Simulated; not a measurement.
Relaxed candidate structures of VBiO$_{4}$:

A. P-3m1 (No. 164), hP6; a = b = 3.639 Å, c = 8.036 Å, α = β = 90.00°, γ = 120.00°; Bi 1b (0.000, 0.000, 0.500); O 2d (0.667, 0.333, 0.415); O 2c (0.000, 0.000, 0.210); V 1a (0.000, 0.000, 0.000); ferromagnetic

B. I-4 (No. 82), tI12; a = b = 6.0860 Å, c = 8.8667 Å, α = β = γ = 90.00°; V 2d (0.500, 0.000, 0.250); O 8g (0.714, 0.085, 0.140); Bi 2a (0.000, 0.000, 0.000); non-magnetic

C. I4₁/amd, origin choice 1 (No. 141), tI24, AFLOW prototype A4BC_tI24_141_h_b_a (as in ZrSiO4); a = 7.304 Å, b = 7.304 Å, c = 6.405 Å, α = 90.00°, β = 90.00°, γ = 90.00°; O 16h (0.319, 0.000, 0.080); V 4b (0.000, 0.000, 0.500); Bi 4a (0.000, 0.000, 0.000); non-magnetic

D. P2/c (No. 13), mP12; a = 4.759 Å, b = 3.790 Å, c = 9.480 Å, α = γ = 90.00°, β = 99.77°; V 2f (0.500, 0.319, 0.250); O 4g (0.316, 0.042, 0.340); O 4g (0.239, 0.505, 0.117); Bi 2a (0.000, 0.000, 0.000); non-magnetic

E. I-42m (No. 121), tI12; a = 5.0917 Å, b = 5.0917 Å, c = 6.2661 Å, α = 90.00°, β = 90.00°, γ = 90.00°; Bi 2a (0.000, 0.000, 0.000); O 8i (0.308, 0.308, 0.161); V 2b (0.000, 0.000, 0.500); non-magnetic

Q: Rank these by energy per atom (lowest first), as PBEsol (plane waves to 420 eV, PAW, scalar-relativistic) gives it.

A: C (reference, the lowest among the structures calculated here), E (+86 meV/atom), D (+132 meV/atom), B (+186 meV/atom), A (+1.36 eV/atom)

Q: Give each candidate's band gap.

A: No gap: A. B: 2.63 eV (no spin-orbit coupling); C: 2.54 eV (no spin-orbit coupling); D: 1.76 eV (no spin-orbit coupling); E: 2.53 eV (no spin-orbit coupling).

1 run with a doubtful electronic state, a coarser numerical grid, an end not at rest or a source that can't be used is left out. 1 generated cell of layers, chains or molecules, poorly bound without dispersion, is left out. Each run could gain symmetry but not lose that of its start, so entries can be saddle points. All of these are generated cells (placed on structure types, drawn at random, substituted or restacked) that were not matched to a known phase here. Each structure is listed in the lowest spin state found for it. The real structure of this composition may not be among these. Static energies at zero pressure. Spin states reached: ferromagnetic, non-magnetic; non-magnetic ones ran without spin or lost their moments; spin orders were not searched systematically. The d or f electrons are treated with no Hubbard U. Without spin-orbit coupling the bands of the heavy element are not split, so the gap can be far off. Gaps of cells over 8 atoms come from the SCF mesh and high-symmetry points alone.
